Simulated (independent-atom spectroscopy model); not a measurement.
Simulated ion backscattering from a thin film (Rutherford cross sections with L'Ecuyer screening, mean atomic weights, no energy loss or resonances); ideal resolution, and atoms about as light as the ion give no peak. Conditions: 0.3 MeV ¹H ions, scattering angle 150°.

Question: Which composition gives this spectrum?

```
energy (keV)  relative intensity
       197.3                28.1
       280.5               100.0
```

In this model the signal per atom, relative to the largest, is 0.0234 for the peak at 197.3, 1.00 for the peak at 280.5.

A. Be₂Fe
B. Be₃Fe
C. Be₁₂Fe
D. BeFe₃

Answer: C. Assignments: 197.3 Be, 280.5 Fe. Intensity over signal per atom gives Be 28.1/0.0234 ≈ 1200, Fe 100.0/1.00 ≈ 100, in the ratio 12 : 1.
